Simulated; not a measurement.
MgTe:
```yaml
crystal:
  lattice:
    - [2.11248, 1.21964, 3.44980]
    - [-2.11248, 1.21964, 3.44980]
    - [0.00000, -2.43928, 3.44980]
  atoms:
    - { symbol: Mg, position: [0.75003, 0.75003, 0.75003] }
    - { symbol: Te, position: [0.24997, 0.24997, 0.24997] }
```

Relaxed with PBE. Special points in fractions of this cell's reciprocal vectors: Γ (0.000, 0.000, 0.000); T (0.500, 0.500, 0.500); H2 (0.750, 0.250, 0.500); H0 (0.500, -0.250, 0.250); L (0.500, 0.000, 0.000); S0 (0.375, -0.375, 0.000); S2 (0.625, 0.000, 0.375); F (0.500, 0.000, 0.500).

### Question
List the band energies nearest the valence-band maximum at these points for DFT-PBE with PAW potentials.

### Answer
In eV from the valence-band maximum; about four levels below and three above (degenerate sets whole), none deeper than 8.9 eV; points with the same levels are listed once.

```json
[
 {"k": "Γ", "below": "-0.01 -0.01 -0.01", "above": "2.10 6.04 6.04 6.04"},
 {"k": "T", "below": "-4.76 -0.50 -0.50", "above": "3.18 4.46 4.46"},
 {"k": "H2", "below": "-3.16 -3.16 -2.69", "above": "3.22 5.26 6.42 6.42"},
 {"k": "L", "below": "-4.76 -0.50 -0.50", "above": "3.17 4.46 4.46"},
 {"k": "S0", "below": "-3.57 -3.32 -1.42", "above": "1.74 5.22 7.09"},
 {"k": "F", "below": "-4.00 -1.78 -1.78", "above": "0.44 3.15 9.94 9.94"}
]
```

Space group Fm-3m (rock salt). A made-up cell: these elements were put on the sites of a structure type; the Crystallography Open Database copy checked does not list it. COD files the formula under space group No. 186, so this cell is another polymorph or a model. Whether it is the stable phase at ambient conditions was not checked. The PBE relaxation kept the symmetry of its start; whether a distortion lowers the energy is not shown. Point labels and valley counts follow the cell and symmetry of the run, lower than the named group. Scalar-relativistic: spin–orbit coupling is off unless named, which matters more the heavier the elements.

Potentials: the later of the program's two PAW sets.
